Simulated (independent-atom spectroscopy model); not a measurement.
**X-ray reflectivity of WSe₂ / Al₂O₃**

Calculated: specular X-ray reflectivity by Parratt recursion with Névot-Croce roughness and Henke factors; no beam divergence or background; θ is the grazing angle of incidence, not 2θ. Photon energy 6930.3 eV; layers from the top.

```
layer  density (g/cm³)  thickness (nm)  roughness of its top (nm)
 WSe₂             8.08            12.9                       0.44
Al₂O₃             3.95       substrate                       0.48
```

(θ (°), log₁₀ R): (0.100, -0.02), (0.150, -0.02), (0.200, -0.04), (0.250, -0.05), (0.300, -0.07), (0.350, -0.12), (0.400, -0.22), (0.450, -0.43), (0.500, -0.82), (0.550, -1.46), (0.600, -1.91), (0.650, -1.74), (0.700, -1.69), (0.750, -1.80), (0.800, -2.06), (0.850, -2.46), (0.900, -2.86), (0.950, -2.81), (1.000, -2.63), (1.050, -2.57), (1.100, -2.64), (1.150, -2.84), (1.200, -3.16), (1.250, -3.54), (1.300, -3.60), (1.350, -3.40), (1.400, -3.27), (1.450, -3.27), (1.500, -3.38), (1.550, -3.61), (1.600, -3.95), (1.650, -4.23), (1.700, -4.12), (1.750, -3.93), (1.800, -3.85), (1.850, -3.88), (1.900, -4.02), (1.950, -4.27), (2.000, -4.60), (2.050, -4.77)

The reflectivity stays below one half from 0.45° on. Away from its ends the grid shows 4 minima deeper than 0.02 in log₁₀ R, and log₁₀ R is -4.8 at 2.05°.
